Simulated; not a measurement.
GaNi₃ (Cu3Au type, Pm-3m) at seven volumes, DFT-PBEsol with PAW potentials, scaled uniformly. One row is withheld.

```
V (Å³/atom)  P (GPa)
-----------  -------
10.000         24.48
10.330         14.88
10.660          6.81
10.989          0.02
11.319         -5.69
11.649        -10.48
11.978             ?
```

Task: Fit the shown pressures and predict the withheld one.

Result: P = (3/2)B₀(x^(7/2) − x^(5/2))[1 + (3/4)(B′ − 4)(x − 1)] with x = (V₀/V)^(2/3). Least squares on the six rows gives V₀ = 10.991 Å³/atom, B₀ = 207 GPa, B′ = 4.75. At V = 11.978, x = 0.9443 and P = -14.52 GPa. The run itself gave -14.50 GPa.

The workflow started from a Materials Project entry (that database holds measured and hypothetical structures alike); the Crystallography Open Database copy checked does not list it. Ni₃Ga is a known compound with this ordered (L1₂) structure. The cell was relaxed with PBEsol under the symmetry of its start; its stability against distortions is not shown here. Magnetic state: ferromagnetic, the only order run. Real Ni₃Ga is a paramagnet close to ferromagnetism, to which semilocal functionals wrongly give a moment.

Potentials: the later of the program's two PAW sets.
